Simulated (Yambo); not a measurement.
Yambo input for a free-standing CdCl2 monolayer (symmetry P-3m1, slab cell 15.9 Å high) under biaxial strain of +5 % in the plane (a = b = 4.0064 Å, c = 15.9000 Å, α = β = 90.00°, γ = 120.00°), on PBEsol (Quantum ESPRESSO, PseudoDojo norm-conserving, 102 Ry, scalar-relativistic) wavefunctions on a 18×18×1 mesh:

```
rim_cut
optics
chi
dipoles
kernel
RandQpts= 1000000
RandGvec= 2 Ry
CUTGeo= "slab z"
FFTGvecs= 30 Ry
Chimod= "HARTREE"
NGsBlkXd= 2 Ry
% QpntsRXd
 1 | 1 |
%
% BndsRnXd
 5 | 53 |
%
GrFnTpXd= "R"
% EnRngeXd
 0.0 | 20.0 | eV
%
% DmRngeXd
 0.2 | 0.2 | eV
%
CGrdSpXd= 50
ETStpsXd= 161
% LongDrXd
 1.0 | 0.0 | 0.0 |
%
```

First lines of the file o-*.alpha_q1_inv_rpa_dyson:

```
Polarizability  ( -<<X>> ) @ Q(1):   1.00000000     0.00000000     0.00000000    [q->0 direction]
#
# Polarizability units: length
#
# [ X ] Hartree size     :   79
# [GEN] GF Energies     : Perdew, Burke & Ernzerhof SOL(X)+Perdew, Burke & Ernzerhof SOL(C)
# [GEN] Green`s Function     : Retarded
#
# [GEN] Gauge     : Length
# [GEN] [r,Vnl] included     : yes
#
#    E[1] [eV]     Im(alpha)     Re(alpha)     Im(alpha_o)     Re(alpha_o)
#
     0.000000     -0.552242E-7     2.112040     0.22583E-18     2.520043
     0.125000     0.002018     2.112668     0.002409     2.520792
     0.250000     0.004046     2.114553     0.004830     2.523044
     0.375000     0.006096     2.117707     0.007276     2.526809
     0.500000     0.008178     2.122145     0.009758     2.532106
     0.625000     0.010304     2.127891     0.012292     2.538963
     0.750000     0.012487     2.134976     0.014890     2.547415
     0.875000     0.014740     2.143440     0.017568     2.557507
     1.000000     0.017078     2.153328     0.020343     2.569292
     1.125000     0.019516     2.164700     0.023233     2.582836
     1.250000     0.022074     2.177621     0.026258     2.598216
     1.375000     0.024772     2.192171     0.029442     2.615521
     1.500000     0.027634     2.208444     0.032812     2.634858
     1.625000     0.030687     2.226548     0.036398     2.656349
     1.750000     0.033964     2.246609     0.040236     2.680137
     1.875000     0.037504     2.268775     0.044369     2.706389
     2.000000     0.041353     2.293220     0.048848     2.735299
     2.125000     0.045568     2.320149     0.053734     2.767095
     2.250000     0.050219     2.349802     0.059103     2.802046
     2.375000     0.055393     2.382467     0.065049     2.840471
     2.500000     0.061202     2.418490     0.071692     2.882750
     2.625000     0.067789     2.458289     0.079185     2.929343
     2.750000     0.075346     2.502376     0.087729     2.980809
     2.875000     0.084130     2.551388     0.097596     3.037839
     3.000000     0.094502     2.606129     0.109160     3.101299
     3.125000     0.106981     2.667629     0.122961     3.172293
     3.250000     0.122350     2.737236     0.139799     3.252253
     3.375000     0.141853     2.816744     0.160941     3.343075
     3.500000     0.167604     2.908557     0.188518     3.447287
     3.625000     0.203504     3.015745     0.226422     3.568118
     3.750000     0.257057     3.141021     0.282089     3.708565
```
(The file goes on to the top of the energy range; α is in bohr.) Convergence of the RPA response with its 18×18×1 mesh was not tested.

Spin-orbit coupling is not included.

Geometry strained from the cell relaxed with PBEsol, atoms relaxed again.

This is a model layer cut from the bulk structure; whether it is stable on its own was not checked.
